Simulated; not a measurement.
ZnSe structure problem

An unreduced description of a crystal follows.

```
CELL_PARAMETERS angstrom
     -1.38460    -2.36692     2.62423
      1.14031    -3.61925     0.08208
      4.75447    -2.47617     0.27518
ATOMIC_POSITIONS crystal
  Se 0.76914 0.83804 0.99285
  Zn 0.76914 0.83804 0.49285
```

### Question
What is the symmetry of this crystal? Give space group, standard cell and sites.

### Answer
Cubic, point group m-3m, Pearson symbol cF8, rock salt structure; the primitive cell holds 2 atoms. Sites, in one of the equivalent choices of origin:

Space group Fm-3m (No. 225); a = 5.3677 Å, b = 5.3677 Å, c = 5.3677 Å, α = 90.00°, β = 90.00°, γ = 90.00°

```
atom  site  symmetry       x       y       z
----  ----  --------  ------  ------  ------
Se      4a      m-3m  0.0000  0.0000  0.0000
Zn      4b      m-3m  0.5000  0.5000  0.5000
```

The structure was relaxed: PBE, not spin-polarised, no dispersion term. The cell is a decorated prototype, which may or may not be a known phase. By spglib and pymatgen, symprec 0.01 Å.
